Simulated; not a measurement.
Two states of NiF3

```yaml
crystal:
  lattice:
    - [2.49164, 4.31564, 0.00000]
    - [-2.49164, 4.31564, 0.00000]
    - [0.00000, -2.87709, 4.40206]
  atoms:
    - { symbol: Ni, position: [0.00000, 0.00000, 0.00000] }
    - { symbol: Ni, position: [0.50000, 0.50000, 0.50000] }
    - { symbol: F, position: [0.86530, 0.63470, 0.75000] }
    - { symbol: F, position: [0.25000, 0.86530, 0.75000] }
    - { symbol: F, position: [0.63470, 0.25000, 0.75000] }
    - { symbol: F, position: [0.13470, 0.36530, 0.25000] }
    - { symbol: F, position: [0.75000, 0.13470, 0.25000] }
    - { symbol: F, position: [0.36530, 0.75000, 0.25000] }
```

Single point with r2SCAN. Cutoff 500 eV, PAW datasets, 5×5×5 Γ-centred k mesh, fermi-dirac filling (width 0.1 eV).

State A: no moments (no spin polarisation). State B: Ni1 up, Ni2 up (collinear spin).

Problem. Compare the two self-consistent states.

Solution. State B is lower by 111.1 meV an atom at zero smearing; in free energy at this smearing B lies -104.9 meV an atom from A.

```csv
state,free energy (meV/atom),largest moment in a small sphere (μB),net moment (μB/cell),gap on mesh (eV),pressure (GPa),largest force (eV/Å)
A,104.9,0.00,0.00,metal,-10.0,0.35
B,0.0,0.98,2.02,0.10 (under the smearing),-8.4,0.24
```

Origin: a known structure type with other elements, at an estimated volume, so it need not be a known compound. Caveats: semilocal functionals often miss the gap of such magnets; the k mesh is coarse if the cell is a metal.

Time and hardware: of two timed runs behind this (inputs of 8 atoms), the shorter took 58 s of wall time and the longer 5.7 min, on one thread of Arm Neoverse V2. Launch command: `dft run input.yaml --threads 1 --pin off --max-ram 2560MiB --backend cpu --events-out ev --progress --plain --runs-dir out`. The hosts were shared, so the times are rough. The program was a development build.
